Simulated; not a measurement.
NiI2 in space group R-3m (No. 166; Ni on 3a, I on 6c) under volume change, DFT-r²SCAN+D4 with PAW potentials, shape and atoms relaxed at each volume.

| V (Å³/atom) | E − E(relaxed) (meV/atom) | P (GPa) | gap on the k-mesh (eV) |
|---|---|---|---|
| 27.346 | 19.1 | 2.64 | 0.75 |
| 28.247 | 7.6 | 1.50 | 0.84 |
| 29.149 | 1.7 | 0.64 | 0.92 |
| 30.050 | 0.0 | 0.00 | 0.99 |
| 30.952 | 1.3 | -0.44 | 1.04 |
| 31.853 | 4.5 | -0.70 | 1.08 |

Q: What does a third-order Birch–Murnaghan fit give for V₀, B₀ and B′?

A: V₀ = 30.07 Å³/atom, B₀ = 17.3 GPa, B′ = 10.8.

Q: How does the gap respond to pressure near equilibrium?

A: dE_g/d ln V ≈ 2.0 eV, so dE_g/dP = −(dE_g/d ln V)/B₀ ≈ -120 meV/GPa (for the gap sampled on this mesh).

The workflow started from an entry of the Crystallography Open Database (COD). Whether it is the stable phase at ambient conditions was not checked. The cell was relaxed with r²SCAN+D4 under the symmetry of its start; whether a distortion lowers the energy is not shown. The final state is ferromagnetic, the only order run, not a proven ground state. The cell computed holds one magnetic atom, so no antiferromagnetic order was within reach. Other orbital occupations within this spin state were not tried. No Hubbard U is applied. Spin–orbit coupling is left out wherever it is not named.

Potentials: the later of the program's two PAW sets.
